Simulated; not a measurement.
Given:

BeTe:
```yaml
crystal:
  lattice:
    - [0.00000, 2.67995, 2.67995]
    - [2.67995, 0.00000, 2.67995]
    - [2.67995, 2.67995, 0.00000]
  atoms:
    - { symbol: Te, position: [0.00000, 0.00000, 0.00000] }
    - { symbol: Be, position: [0.50000, 0.50000, 0.50000] }
```

This is the PBE-relaxed structure.

Question: All from the unnamed program at the PBE level (PAW), unless another level is named. Give the electronic character.

Answer: metallic (no gap).

Question: Next, the density of states at the Fermi level?

Answer: 0.32 states/eV per atom (mean over ±0.08 eV).

Question: What about the formation energy from the elements (no fitted shifts)?

Answer: 0.15 eV/atom.

Space group Fm-3m (rock salt). The cell is a constructed one: a structure type filled with these elements; neither database checked (COD, Materials Project) lists it. COD files the formula under space group No. 216, so this cell is another polymorph or a model. Whether it is the stable phase at ambient conditions was not checked. The cell was relaxed with PBE under the symmetry of its start; whether a distortion lowers the energy is not shown. The references are the lowest solids computed at this level, not always the standard phases. Spin–orbit coupling is left out wherever it is not named.

Potentials: the later of the program's two PAW sets.
